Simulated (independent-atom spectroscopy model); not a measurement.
Model calculation of the refractive index n = 1 − δ + i β from Henke atomic scattering factors, independent atoms; the tables cover 30 eV to 30 keV.

The intended calculation: NaTi₃F₁₀, density 2.974 g/cm³, photon energy 676.8 eV.

Question: This was typed. What does the program do?

```yaml
formula: NaTi3F10
density: -2.974   # g/cm3
photon_energy: 676.8   # eV
```

Answer: It refuses the input: density must be positive. The density has a minus sign. The sound input gives δ = 8.328e-04 and β = 2.760e-04.
